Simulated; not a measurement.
Tl3Ga: distorted cells

All numbers below come from an electronic-structure code, DFT PBE, scalar-relativistic, plane waves, PAW.

Plane waves to 420 eV, a k mesh through Γ of 10×10×10 on the computed 4-atom cell and Gaussian smearing (0.10 eV); no spin polarisation.

Reference cell:

```xyz
4
Lattice="0.0000 3.8774 3.8774 3.8774 0.0000 3.8774 3.8774 3.8774 0.0000" Properties=species:S:1:pos:R:3 pbc="T T T"
Tl    1.9387    1.9387    1.9387
Tl    5.8161    5.8161    5.8161
Tl    3.8774    3.8774    3.8774
Ga    0.0000    0.0000    0.0000
```

Each variant moves atoms of this cell by the vectors given, if any (Å), and then applies a symmetric strain (tensor components, Cartesian axes). The reference cell isn't relaxed at this level. Energies are per atom at zero smearing, counted from the lowest variant. Pressure is positive in compression.

1. strain (xx yy zz yz xz xy, %) -2.93 -2.93 -2.93 0.00 0.00 0.00
2. strain (xx yy zz yz xz xy, %) 0.06 0.06 0.06 0.00 0.00 0.00
3. strain (xx yy zz yz xz xy, %) 2.47 2.47 2.47 0.00 0.00 0.00

Q: Order the variants by energy, lowest first.

A: 2 (0.0 meV/atom), 1 (13.1 meV/atom), 3 (20.0 meV/atom).

Q: Order them by pressure, highest first.

A: 1 (2.55 GPa), 2 (-0.61 GPa), 3 (-2.22 GPa).

Spin–orbit coupling is left out, which can shift energies with elements as heavy as these.

Timing: 3 timed runs behind this (PBE single point; inputs of 4 atoms) took 8.5 to 9.8 s of wall time each, on one thread (processor not recorded). The program was a development build.
